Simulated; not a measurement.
The relaxed structure here is a generated cell of Be: the first start was made by placing the elements on the sites of a structure type, and the end was not matched to a known phase here, so it may be hypothetical. Known forms of Be include space group No. 194.

One stationary structure of Be. Space group Fm-3m (No. 225), fcc (Cu type). All values below come from PBEsol (plane waves to 420 eV, PAW, scalar-relativistic).

```cif
data_Be4
_chemical_formula_sum 'Be4'
_space_group_name_H-M_alt 'Fm-3m'
_space_group_IT_number 225
_space_group_name_Hall '-F 4 2 3'
_cell_length_a 3.14758
_cell_length_b 3.14758
_cell_length_c 3.14758
_cell_angle_alpha 90.000
_cell_angle_beta 90.000
_cell_angle_gamma 90.000
loop_
_atom_site_label
_atom_site_type_symbol
_atom_site_symmetry_multiplicity
_atom_site_Wyckoff_symbol
_atom_site_fract_x
_atom_site_fract_y
_atom_site_fract_z
_atom_site_occupancy
Be1 Be 4 b 0.50000 0.50000 0.50000 1
```
(The calculation used a cell of 1 atom; values per cell refer to that cell.)

For Be, the volume per atom is 7.80 Å³ and the density is 1.92 g/cm³. The band gap comes out as no gap (metallic), the density of states at the Fermi level is about 0.13 states/eV/atom (0.05 eV Fermi–Dirac broadening, 25×25×25 k-mesh) and the shortest distances comes out as Be–Be 2.23 Å. The k-mesh comes out as 25×25×25.

No spin polarisation in the result.

The run could not lose the symmetry of its start; a randomly shaken copy of 2 atoms returns to this structure.
